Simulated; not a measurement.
## Energy against volume for KNbO3 (tetragonal-perovskite type, space group P4mm)

KNbO3 (tetragonal-perovskite type, space group P4mm)

```
CELL_PARAMETERS angstrom
      3.99247     0.00000     0.00000
      0.00000     3.99247     0.00000
      0.00000     0.00000     4.22404
ATOMIC_POSITIONS crystal
  Nb 0.50000 0.50000 0.45872
  K  0.00000 0.00000 0.94107
  O  0.50000 0.50000 0.89275
  O  0.50000 0.00000 0.40673
  O  0.00000 0.50000 0.40673
```

This relaxed cell (volume V₀) is scaled evenly in all directions, its shape held. The atoms relax within the cell's symmetry.

Method: PBE (plane waves to 420 eV, PAW, scalar-relativistic). k mesh 9×9×8 (Γ-centred), Fermi-Dirac smearing 0.05 eV. Energies are smeared free energies. Compression counts positive. With the shape held, the modulus is that of even scaling; a crystal free to change shape is softer. KNbO3 is run without spin polarisation. KNbO3 was relaxed with its symmetry unable to fall. This is a high-temperature form of KNbO3. The zero of ΔE is the relaxed starting cell.

```json
[
 {"V (Å³/cell)": "60.60", "ΔE (kJ/mol of atoms)": "6.42", "P (GPa)": "17.7"},
 {"V (Å³/cell)": "62.28", "ΔE (kJ/mol of atoms)": "3.40", "P (GPa)": "12.2"},
 {"V (Å³/cell)": "63.96", "ΔE (kJ/mol of atoms)": "1.43", "P (GPa)": "7.4"},
 {"V (Å³/cell)": "65.65", "ΔE (kJ/mol of atoms)": "0.34", "P (GPa)": "3.4"},
 {"V (Å³/cell)": "67.33", "ΔE (kJ/mol of atoms)": "0.00", "P (GPa)": "0.0"},
 {"V (Å³/cell)": "69.01", "ΔE (kJ/mol of atoms)": "0.30", "P (GPa)": "-2.9"},
 {"V (Å³/cell)": "70.70", "ΔE (kJ/mol of atoms)": "1.15", "P (GPa)": "-5.4"},
 {"V (Å³/cell)": "72.38", "ΔE (kJ/mol of atoms)": "2.46", "P (GPa)": "-7.5"},
 {"V (Å³/cell)": "74.06", "ΔE (kJ/mol of atoms)": "4.18", "P (GPa)": "-9.3"}
]
```

Key numbers:

Pressure at the smallest volume: 17.7 GPa
Energy cost of the largest compression: 66.5 meV/atom
Energy cost of the largest expansion: 43.3 meV/atom
Bulk modulus at fixed cell shape B₀ (third-order Birch-Murnaghan fit): 126 GPa
Pressure derivative B₀′ (fit): 5.4
Equilibrium volume of the fit: 13.47 Å³/atom
Pressure for 5 % compression (fit): 7.4 GPa

(A scan under strain: stresses follow from slopes of the energy per volume, elastic moduli from its curvatures.)
